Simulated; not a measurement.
Consider the following.

AlN:
```
AlN
1.0
    0.00000     2.01522     2.01522
    2.01522     0.00000     2.01522
    2.01522     2.01522     0.00000
Al N
1 1
Direct
  0.50000   0.50000   0.50000
  0.00000   0.00000   0.00000
```

This is the HSE06-relaxed structure.

### Question
All from plane-wave PAW HSE06, unless another level is named. Estimate the Bader charges.

### Answer
Al +2.53, N -2.53 e.

Space group Fm-3m (rock salt). This is a known high-pressure phase of the composition, computed here at zero pressure and temperature. The cell was relaxed with HSE06 under the symmetry of its start; its stability against distortions is not shown here. The volume moved by -17 % from a cinnabar-type starting cell, which turned into rock salt in a PBEsol relaxation ahead of the HSE06 one.

Potentials: the later of the program's two PAW sets.
